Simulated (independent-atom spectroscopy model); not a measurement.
**X-ray reflectivity of MoS₂ / GaN**

Simulated: specular X-ray reflectivity by Parratt recursion with Névot-Croce roughness and Henke factors; no beam divergence or background; θ is the grazing angle of incidence, not 2θ. Photon energy 8047.8 eV; layers from the top.

```csv
layer,density (g/cm³),thickness (nm),roughness of its top (nm)
MoS₂,4.8,4.09,0.36
GaN,6.15,substrate,0.22
```

```
θ (°)  log₁₀ R
  0.1    -0.01
 0.15    -0.02
  0.2    -0.03
 0.25    -0.04
  0.3    -0.07
 0.35    -0.61
  0.4    -1.29
 0.45    -1.73
  0.5    -2.07
 0.55    -2.33
  0.6    -2.53
 0.65    -2.66
  0.7    -2.76
 0.75    -2.83
  0.8    -2.89
 0.85    -2.95
  0.9    -3.02
 0.95    -3.08
    1    -3.16
 1.05    -3.24
  1.1    -3.33
 1.15    -3.43
  1.2    -3.54
 1.25    -3.66
  1.3    -3.79
 1.35    -3.92
  1.4    -4.07
 1.45    -4.21
  1.5    -4.36
 1.55    -4.49
  1.6    -4.60
 1.65    -4.67
  1.7    -4.71
 1.75    -4.72
  1.8    -4.72
 1.85    -4.71
  1.9    -4.71
 1.95    -4.72
    2    -4.74
 2.05    -4.77
  2.1    -4.81
 2.15    -4.87
  2.2    -4.93
 2.25    -5.02
  2.3    -5.11
 2.35    -5.22
  2.4    -5.35
 2.45    -5.49
  2.5    -5.64
 2.55    -5.81
  2.6    -5.97
 2.65    -6.12
  2.7    -6.21
 2.75    -6.23
  2.8    -6.20
 2.85    -6.15
  2.9    -6.09
 2.95    -6.05
    3    -6.03
 3.05    -6.02
```

The reflectivity stays below one half from 0.35° on. Away from its ends the grid shows 1 minimum deeper than 0.02 in log₁₀ R, and log₁₀ R is -6.0 at 3.05°.
